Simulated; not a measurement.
A starting guess for Se:

```
CELL_PARAMETERS angstrom
      3.07292     0.00000     0.00000
     -1.53646     2.66122     0.00000
      0.00000     0.00000     4.98917
ATOMIC_POSITIONS crystal
  Se 0.33333 0.66667 0.25000
  Se 0.66667 0.33333 0.75000
```

Q: What pressure does the unnamed program at the PBE level (PAW) find here?

A: 0.0 GPa.

Q: Cell and atoms are relaxed under the start's symmetry. What changes?

A: The volume grows by 11.0 % and the energy changes by -345 meV/atom; space group P6_3/mmc. Structure at the end of this first relaxation, on a coarse k-mesh:
```
CELL_PARAMETERS angstrom
      3.71019     0.00000     0.00000
     -1.85510     3.21312     0.00000
      0.00000     0.00000     3.79919
ATOMIC_POSITIONS crystal
  Se 0.33333 0.66667 0.25000
  Se 0.66667 0.33333 0.75000
```

The cell is a constructed one: a structure type filled with these elements; neither database checked (COD, Materials Project) lists it. It is not the phase usual at ambient conditions (space group No. 152). The cell was relaxed with PBE under the symmetry of its start; whether a distortion lowers the energy is not shown. No dispersion correction was used.

Potentials: the later of the program's two PAW sets.
